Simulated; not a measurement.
With LDA in a plane-wave PAW code, AlN in the rock salt structure (Fm-3m) relaxes to a = 4.011 Å. Al has 6 nearest neighbours from 2.01 Å (octahedral); N has 6 nearest neighbours from 2.01 Å (octahedral). Its formation energy from the elements is -1.57 eV/atom, with no fitted shifts.

It is gapped at this level: 4.71 eV (indirect). The valence maximum lies at Γ and the conduction minimum at X (3 equivalent valleys). Electrons at the band edge weigh 0.34, 0.34, 0.59 mₑ (principal values).

The bulk modulus is 277 GPa. The relaxed-ion elastic constants in GPa are C11 = 482, C12 = 175, C44 = 326. The elastic constants imply a Debye temperature near 1230 K. Perturbation theory gives ε∞ = 5.04. Letting the ions move raises it to ε0 = 17.7. Born charges are Al +2.95, N -2.95 e. The phonon dispersion is stable (no imaginary branch). Without the LO–TO term the highest mode at Γ lies at 477 cm⁻¹.

This is a known high-pressure phase of the composition, computed here at zero pressure and temperature. The cell was relaxed with LDA under the symmetry of its start. The volume moved by -39 % from the start of the relaxation. The references are the lowest solids computed at this level, not always the standard phases (solids in place of the gases).

Potentials: the later of the program's two PAW sets.
